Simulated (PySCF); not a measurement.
**What different calculations give for H2 (SMILES [H][H])**

```
quantity                         value                     level  conditions
--------------------------  ----------  ------------------------  ----------
dipole moment                   0.00 D   B3LYP/def2-TZVPD, PySCF         [1]
dipole moment                   0.00 D     PBE/def2-TZVPD, PySCF         [2]
dipole moment                   0.00 D    PBE0/def2-TZVPD, PySCF         [1]
dipole moment                   0.00 D  r2SCAN/def2-TZVPD, PySCF         [2]
dipole moment                   0.00 D   ωB97X/def2-TZVPD, PySCF         [2]
highest occupied level       -11.80 eV   B3LYP/def2-TZVPD, PySCF         [1]
highest occupied level       -10.35 eV     PBE/def2-TZVPD, PySCF         [2]
highest occupied level       -11.98 eV    PBE0/def2-TZVPD, PySCF         [1]
highest occupied level       -10.79 eV  r2SCAN/def2-TZVPD, PySCF         [2]
highest occupied level       -14.69 eV   ωB97X/def2-TZVPD, PySCF         [2]
mean static polarisability  5.44 bohr³   B3LYP/def2-TZVPD, PySCF         [1]
mean static polarisability  5.57 bohr³     PBE/def2-TZVPD, PySCF         [2]
mean static polarisability  5.37 bohr³    PBE0/def2-TZVPD, PySCF         [1]
mean static polarisability  5.41 bohr³  r2SCAN/def2-TZVPD, PySCF         [2]
mean static polarisability  5.49 bohr³   ωB97X/def2-TZVPD, PySCF         [2]
orbital gap                   12.96 eV   B3LYP/def2-TZVPD, PySCF         [1]
orbital gap                   11.16 eV     PBE/def2-TZVPD, PySCF         [2]
orbital gap                   13.52 eV    PBE0/def2-TZVPD, PySCF         [1]
orbital gap                   12.69 eV  r2SCAN/def2-TZVPD, PySCF         [2]
orbital gap                   18.11 eV   ωB97X/def2-TZVPD, PySCF         [2]
```

[1] gas phase, geometry B3LYP-D3(BJ)/def2-TZVPD. [2] gas phase, geometry PBE0-D3(BJ)/def2-TZVPD.

Levels differ between rows, so values are not all on one footing.
